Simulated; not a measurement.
GaAs (wurtzite)

```
GaAs
1.0
    3.98768     0.00000     0.00000
   -1.99384     3.45344     0.00000
    0.00000     0.00000     6.57600
Ga As
2 2
Direct
  0.33333   0.66667   0.00007
  0.66667   0.33333   0.50007
  0.33333   0.66667   0.37393
  0.66667   0.33333   0.87393
```

Grid over V/V₀ and (c/a)/(c/a)₀, subscript 0 meaning the relaxed cell; the conventional c axis lies along z; no internal relaxation.

Computed with PBEsol (plane waves to 420 eV, PAW, scalar-relativistic). k mesh 10×10×5 (Γ-centred), Fermi-Dirac smearing 0.05 eV. Compression counts positive. As the atoms are clamped, bonds stretch with the cell, which overstates energies and stresses. GaAs was relaxed with its symmetry unable to fall. This structure of GaAs comes from the Materials Project and wasn't matched to a measured cell, so whether it has been observed is unchecked; the measured ambient cells at hand have space group No. 216.

Changes of σzz (GPa) from the point V/V₀ = 1.000, (c/a)/(c/a)₀ = 1.000 when one coordinate moves alone (two changes are said to add if the coupling is within 5 % of the smaller one, nearly so within 20 %):

```
point                               change
----------------------------------  ------
V/V₀ = 1.000, (c/a)/(c/a)₀ = 0.880   18.74
V/V₀ = 1.000, (c/a)/(c/a)₀ = 0.940    7.78
V/V₀ = 0.920, (c/a)/(c/a)₀ = 1.000    7.03
V/V₀ = 0.960, (c/a)/(c/a)₀ = 1.000    3.12
V/V₀ = 1.040, (c/a)/(c/a)₀ = 1.000   -2.47
V/V₀ = 1.080, (c/a)/(c/a)₀ = 1.000   -4.42
V/V₀ = 1.000, (c/a)/(c/a)₀ = 1.060   -5.30
V/V₀ = 1.000, (c/a)/(c/a)₀ = 1.120   -8.70
```

### Question
Do the two effects add at V/V₀ = 1.080, (c/a)/(c/a)₀ = 1.120? Give the computed change.

### Answer
The sum of the single changes is -4.42 + (-8.70) = -13.12; the calculation gives -10.98, so the coupling contributes 2.14 (over 20 % of the smaller single change, not additive).

### Question
What is the change at V/V₀ = 1.040, (c/a)/(c/a)₀ = 1.060, where both move, and how far is it from the sum?

### Answer
The sum of the single changes is -2.47 + (-5.30) = -7.77; the calculation gives -7.06, so the coupling contributes 0.71 (over 20 % of the smaller single change, not additive).

(A scan under strain: stresses follow from slopes of the energy per volume, elastic moduli from its curvatures.)
